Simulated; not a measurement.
HfS₂:
Space group P-3m1 (No. 164); a = b = 3.6060 Å, c = 5.7677 Å, α = β = 90.00°, γ = 120.00°

```
atom  site  symmetry       x       y       z
----  ----  --------  ------  ------  ------
Hf      1a      -3m.  0.0000  0.0000  0.0000
S       2d       3m.  0.3333  0.6667  0.2525
```

Relaxed at zero pressure with PBE+D3(BJ) (plane waves, PAW).

The volume is lowered by 3 % and shape and atoms relax at that volume. What pressure results, and how do the axes share the change?

1.2 GPa; a -0.5 %, b -0.5 %, c -1.9 %; the energy rises by 2 meV/atom.

Give the new structure.


Space group P-3m1 (No. 164); a = b = 3.5863 Å, c = 5.6563 Å, α = β = 90.00°, γ = 120.00°

```
atom  site  symmetry       x       y       z
----  ----  --------  ------  ------  ------
Hf      1a      -3m.  0.0000  0.0000  0.0000
S       2d       3m.  0.3333  0.6667  0.2581
```

The phase is kept; no other phase was compared at this pressure.

The PBE+D3(BJ) relaxation kept the symmetry of its start; phonons on a q-mesh show no instability. No spin polarisation was allowed. Scalar-relativistic: spin–orbit coupling is off unless named, which matters more the heavier the elements.

Potentials: the later of the program's two PAW sets.
